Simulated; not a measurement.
An input:

Input:
```yaml
crystal:
  lattice:
    - [6.330060536, 0.0, 0.0]
    - [0.0, 6.8397252373, 0.0]
    - [0.0, 0.0, 4.3695249966]
  atoms:
    - { symbol: Y, position: [0.6308967538, 0.75, 0.9386987531] }
    - { symbol: Y, position: [0.3691032462, 0.25, 0.0613012469] }
    - { symbol: Y, position: [0.8691032462, 0.25, 0.4386987531] }
    - { symbol: Y, position: [0.1308967538, 0.75, 0.5613012469] }
    - { symbol: F, position: [0.1650799368, 0.4368646145, 0.3779417424] }
    - { symbol: F, position: [0.8349200632, 0.5631353855, 0.6220582576] }
    - { symbol: F, position: [0.3349200632, 0.5631353855, 0.8779417424] }
    - { symbol: F, position: [0.6650799368, 0.4368646145, 0.1220582576] }
    - { symbol: F, position: [0.6650799368, 0.0631353855, 0.1220582576] }
    - { symbol: F, position: [0.3349200632, 0.9368646145, 0.8779417424] }
    - { symbol: F, position: [0.8349200632, 0.9368646145, 0.6220582576] }
    - { symbol: F, position: [0.1650799368, 0.0631353855, 0.3779417424] }
    - { symbol: F, position: [0.5230688389, 0.25, 0.5894586761] }
    - { symbol: F, position: [0.4769311611, 0.75, 0.4105413239] }
    - { symbol: F, position: [0.9769311611, 0.75, 0.0894586761] }
    - { symbol: F, position: [0.0230688389, 0.25, 0.9105413239] }
kpoints:
  mp_grid: { grid: [5, 4, 6] }
basis: { xc_grid: 2 }
hamiltonian:
  xc: pbesol
  pseudopotentials: { paw: { folder: ./paw }, kind: paw }
scf:
  occupations: { method: gaussian, width: 0.01 }
relax:
  f_tol: 0.002
  max_steps: 60
  cell: { stress_tol: 0.03 }
output: { eigenvalues: true }
```

How many symmetry operations and irreducible k-points will the run report?

8 operations, 36 of 120 k-points.

With a cutoff of 420 eV, how many plane waves at Γ?

3709.

It took about 80 core-seconds (a rough figure) on shared server cores.

Space group Pnma. The first step of the workflow began from a Materials Project structure, measured or hypothetical; the Crystallography Open Database files this formula in space group No. 62, but the cells were not matched. Whether it is the stable phase at ambient conditions was not checked. The PBEsol relaxation kept the symmetry of its start; its stability against distortions is not shown here. No spin polarisation was allowed.

Potentials: the earlier of the program's two PAW sets. The files were generated under PBE; for other functionals the program regenerates the frozen cores, and for LDA and PBEsol the local potential too.

The program is a plane-wave DFT code.
